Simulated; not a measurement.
**Fitting the PBEsol+D4 energy curve of LaBi**

```xyz
2
Lattice="0.0000 3.2825 3.2825 3.2825 0.0000 3.2825 3.2825 3.2825 0.0000" Properties=species:S:1:pos:R:3 pbc="T T T"
Bi    3.2825    3.2825    3.2825
La    0.0000    0.0000    0.0000
```

The cell was scaled at fixed shape and fractions and run with an electronic-structure code, built-in PAW, cutoff 420 eV; PBEsol+D4, k mesh 7 × 7 × 7 on the cell of 2 atoms, fermi-dirac occupations of 0.05 eV, no spin polarisation, no spin-orbit coupling. The potentials were made for PBE. Energies are those that the program minimises, any entropy of the smearing included. For a metal such a mesh isn't converged to the digits shown.

| V (Å³/atom) | energy over the lowest row (meV/atom) |
| --- | --- |
| 33.2462 | 9.50 |
| 33.9536 | 2.00 |
| 34.6609 | 0.00 |
| 35.3683 | 2.94 |
| 36.0757 | ? |
| 36.7830 | 21.68 |
| 37.4904 | 36.60 |

Fit the third-order Birch-Murnaghan form, give V0, B0 and B′, and predict the energy left open.

With y = (V0/V)^(2/3), E = E0 + (9 V0 B0/16) [(y - 1)³ B′ + (y - 1)² (6 - 4y)]. Least squares through the rows shown give V0 = 34.5807 Å³/atom, E0 = -0.03 meV, B0 = 55.33 GPa (1 eV/Å³ = 160.218 GPa) and B′ = 4.31, with a largest miss of 0.01 meV. At V = 36.0757 the form with these constants gives 10.32 meV; the run gave 10.32 meV an atom. Measured volume: 35.61 Å³/atom (arxiv:1604.08945), so the fit lies -2.9 % from it. Measured modulus: 52 GPa (arxiv:1607.03560), so the fit lies +6.4 % from it. The runs are for a static lattice.

Timing: the PBEsol+D4 equation of state behind this (2 atoms in its input) took 6.3 s of wall time on 2 threads of AMD EPYC 7B13 (Zen 3). The host was shared with other jobs. The program was a development build.
